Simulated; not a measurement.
In the unnamed program at the PBEsol level (PAW), Ti$_{2}$AlC in the hexagonal phase (P6_3/mmc; Ti on 4f, Al on 2d, C on 2a) relaxes to a = 3.037 Å, c = 13.631 Å. C has 6 nearest neighbours from 2.09 Å (octahedral). Its formation energy from the elements is -0.75 eV/atom, with no fitted shifts.

Electronic character: metallic (no gap).

The bulk modulus is 145 GPa. The relaxed-ion elastic constants in GPa are C11 = 317, C12 = 65.8, C13 = 65.7, C33 = 283, C44 = 117. The elastic constants imply a Debye temperature near 741 K. The highest mode at Γ lies at 664 cm⁻¹.

The workflow started from a Materials Project entry (that database holds measured and hypothetical structures alike); the Crystallography Open Database copy checked does not list it. Whether it is the stable phase at ambient conditions was not checked. The cell was relaxed with PBEsol under the symmetry of its start; whether a distortion lowers the energy is not shown. The run is not spin-polarised. As this level gives no gap, shear constants depend on the k-mesh and smearing (Fermi–Dirac, 0.1 eV here). As this level gives no gap, phonon frequencies hold no LO–TO term and depend on the k-mesh and smearing (Fermi–Dirac, 0.1 eV here). The references are the lowest solids computed at this level, not always the standard phases.

Potentials: the earlier of the program's two PAW sets. The files were generated under PBE; for other functionals the program regenerates the frozen cores, and for LDA and PBEsol the local potential too.
